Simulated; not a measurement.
A starting guess for InIr3N:

```
CELL_PARAMETERS angstrom
      3.96090     0.00000     0.00000
      0.00000     3.96090     0.00000
      0.00000     0.00000     3.96090
ATOMIC_POSITIONS crystal
  In 0.00000 0.00000 0.00000
  Ir 0.00000 0.50000 0.50000
  Ir 0.50000 0.00000 0.50000
  Ir 0.50000 0.50000 0.00000
  N  0.50000 0.50000 0.50000
```

Spin-polarised; directions of the starting spins, atom by atom: 0 ↑ ↑ ↑ 0.

Question: What pressure does DFT-r²SCAN with PAW potentials find here?

Answer: 44.9 GPa.

Question: Cell and atoms are relaxed under the start's symmetry. What changes?

Answer: The volume grows by 13.7 % and the energy changes by -210 meV/atom; space group Pm-3m. Structure at the end of this first relaxation, on a coarse k-mesh:
```
CELL_PARAMETERS angstrom
      4.13455     0.00000     0.00000
      0.00000     4.13455     0.00000
      0.00000     0.00000     4.13455
ATOMIC_POSITIONS crystal
  In 0.00000 0.00000 0.00000
  Ir 0.00000 0.50000 0.50000
  Ir 0.50000 0.00000 0.50000
  Ir 0.50000 0.50000 0.00000
  N  0.50000 0.50000 0.50000
```

The start of the workflow was typed in or built on a structure type; neither database checked (COD, Materials Project) lists it. Whether it is the stable phase at ambient conditions was not checked. The r²SCAN relaxation kept the symmetry of its start; its stability against distortions is not shown here. The relaxation ended with parallel Ir moments and a total of about 1.05 μB per cell; whether this is the lowest magnetic state was not shown. Its formation energy is positive at this level, so the cell may be metastable or incomplete. Spin–orbit coupling is left out wherever it is not named.

Potentials: the later of the program's two PAW sets.
